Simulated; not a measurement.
Consider the following.

MgS:
```
CELL_PARAMETERS angstrom
      0.00000     2.59098     2.59098
      2.59098     0.00000     2.59098
      2.59098     2.59098     0.00000
ATOMIC_POSITIONS crystal
  S  0.00000 0.00000 0.00000
  Mg 0.50000 0.50000 0.50000
```

This is the PBEsol-relaxed structure.

Question: All from plane-wave PAW PBEsol, unless another level is named. Give the electronic dielectric constant ε∞ (DFPT).

Answer: 5.53.

Question: Next, the Born charges (a third of the trace)?

Answer: S -2.31, Mg +2.31 e.

Space group Fm-3m (rock salt). Symmetry was held in the PBEsol relaxation.

Potentials: the later of the program's two PAW sets.
